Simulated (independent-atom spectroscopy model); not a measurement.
Gd₂Cl₃: calculated X-ray and electron spectroscopy data

Density 5.228 g/cm³ (from a cell in the Crystallography Open Database); formula mass 421 g/mol; mass fractions Gd 74.7 %, Cl 25.3 %.

**Photoelectron survey.** Simulated without chemical shifts from Dirac-Slater cross sections, dipole angular factors and TPP-2M paths; analyser transmission is flat. The TPP-2M gap parameter is set to 0, which shortens the paths if the solid is an insulator. At this photon energy non-dipole terms are ignored and TPP-2M is extrapolated. Listed are full shells bound by more than 14 eV, with kinetic energy above 150 eV and area above 1 % of the strongest (a doublet is listed only if both partners pass the cuts on binding and kinetic energy, and then whole if its stronger partner passes 1 %); Auger lines and the 2s levels of N, O and F are left out, and shallow levels are bands in real solids.

Conditions: photon energy 5414.7 eV, 45° between source and analyser.

```tsv
binding energy (eV)	assignment	relative intensity
18.0	Cl 3s	1.1
20.0	Gd 5p	6.3
36.0	Gd 5s	2.5
142.6	Gd 4d	32.4
200.0	Cl 2p3/2	3.3
202.0	Cl 2p1/2	1.7
270.0	Cl 2s	10.4
271.0	Gd 4p3/2	27.2
286.0	Gd 4p1/2	15.3
378.6	Gd 4s	13.3
1189.6	Gd 3d5/2	86.9
1221.9	Gd 3d3/2	62.3
1544.0	Gd 3p3/2	100.0
1688.0	Gd 3p1/2	53.6
1881.0	Gd 3s	39.0
2822.0	Cl 1s	92.1
```

**Electron-excited X-ray lines.** Line intensities are computed for a thin foil, without absorption or detector efficiency. Only a fixed set of main lines is modelled (Kα, Kβ; from Sc Lℓ, Lη, Lα, Lβ1-4,6,15, Lγ1-3; from Gd Mα and Mβ, which are rough), and Siegbahn partners within 80 eV are merged at their weighted mean. Lines under 0.5 % are left out.

Conditions: 200 keV beam, spectrum up to 40 keV.

Peaks as energy (keV) (assignment, relative intensity): 1.185 (Gd Mα1,2, 38.1), 1.217 (Gd Mβ, 15.2), 2.622 (Cl Kα1,2, 100.0), 2.816 (Cl Kβ1,3, 8.1), 5.362 (Gd Lℓ, 2.7), 6.050 (Gd Lη, 0.80), 6.054 (Gd Lα1,2, 66.0), 6.687 (Gd Lβ4, 5.7), 6.713 (Gd Lβ1, 29.6), 6.832 (Gd Lβ3, 8.2), 6.867 (Gd Lβ6, 0.64), 7.102 (Gd Lβ2,15, 11.2), 7.790 (Gd Lγ1, 5.2), 8.098 (Gd Lγ2,3, 3.4).

**Photon attenuation.** Calculated by the mixture rule from the Elam, Ravel and Sieber tables (narrow beam).

```tsv
hν (keV)	μ/ρ (cm²/g)	half-value layer (mm)	photo (%)	coherent (%)	incoherent (%)
2.36	1772	0.000748	99.6	0.4	0.0
5	371.6	0.00357	98.7	1.3	0.0
10	215.7	0.00615	98.7	1.3	0.0
17.3	50.78	0.0261	96.8	3.0	0.2
20	34.55	0.0384	96.0	3.8	0.3
40	5.453	0.243	88.9	9.1	2.0
74.2	5.142	0.258	94.1	3.6	2.2
300	0.2067	6.41	50.1	7.3	42.6
661.7	0.08261	16.0	17.2	4.0	78.8
```

**X-ray fluorescence.** Calculated with the Sherman equation for a thick sample under monochromatic light: primary fluorescence only, ideal detector. Only a fixed set of main lines is modelled (Kα, Kβ; from Sc Lℓ, Lη, Lα, Lβ1-4,6,15, Lγ1-3; from Gd Mα and Mβ, which are rough), and Siegbahn partners within 80 eV are merged at their weighted mean. Lines under 1 keV or 0.3 % are left out.

Conditions: 15 keV photons, incidence 30°, take-off 60° from the surface.

```
energy (keV)  assignment  relative intensity  depth (μm)
       1.185    Gd Mα1,2                0.99        0.90
       2.622    Cl Kα1,2                 2.3         1.1
       5.362       Gd Lℓ                 3.3         3.8
       6.050       Gd Lη                 1.7         4.7
       6.054    Gd Lα1,2               100.0         4.7
       6.687      Gd Lβ4                14.1         5.4
       6.713      Gd Lβ1                72.0         5.5
       6.832      Gd Lβ3                20.8         5.6
       6.867      Gd Lβ6                 1.2         5.7
       7.102   Gd Lβ2,15                21.7         5.9
       7.790      Gd Lγ1                 9.6         4.2
       8.098    Gd Lγ2,3                 5.6         3.7
```

The depth is the 1/e sampling depth of each line in this geometry.
